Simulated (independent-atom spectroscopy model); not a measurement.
**X-ray reflectivity of In₂O₃ / SiC**

Model calculation of the specular X-ray reflectivity by Parratt recursion with Névot-Croce roughness and Henke factors; no beam divergence or background; θ is the grazing angle of incidence, not 2θ. Photon energy 6930.3 eV; layers from the top.

```csv
layer,density (g/cm³),thickness (nm),roughness of its top (nm)
In₂O₃,6.23,3.88,0.39
SiC,3.21,substrate,0.59
```

(θ (°), log₁₀ R): (0.100, -0.02), (0.150, -0.04), (0.200, -0.06), (0.250, -0.08), (0.300, -0.17), (0.350, -0.67), (0.400, -0.91), (0.450, -1.09), (0.500, -1.25), (0.550, -1.39), (0.600, -1.53), (0.650, -1.67), (0.700, -1.81), (0.750, -1.94), (0.800, -2.08), (0.850, -2.22), (0.900, -2.37), (0.950, -2.51), (1.000, -2.67), (1.050, -2.83), (1.100, -3.00), (1.150, -3.17), (1.200, -3.34), (1.250, -3.51), (1.300, -3.66), (1.350, -3.79), (1.400, -3.88), (1.450, -3.94), (1.500, -3.96), (1.550, -3.97), (1.600, -3.97), (1.650, -3.98), (1.700, -3.99), (1.750, -4.00), (1.800, -4.03), (1.850, -4.06), (1.900, -4.10), (1.950, -4.16), (2.000, -4.21), (2.050, -4.28), (2.100, -4.35), (2.150, -4.43), (2.200, -4.52), (2.250, -4.61), (2.300, -4.70), (2.350, -4.80), (2.400, -4.90), (2.450, -4.99), (2.500, -5.09), (2.550, -5.18)

The reflectivity stays below one half from 0.35° on. Away from its ends the grid shows no minima deeper than 0.02 in log₁₀ R, and log₁₀ R is -5.2 at 2.55°.
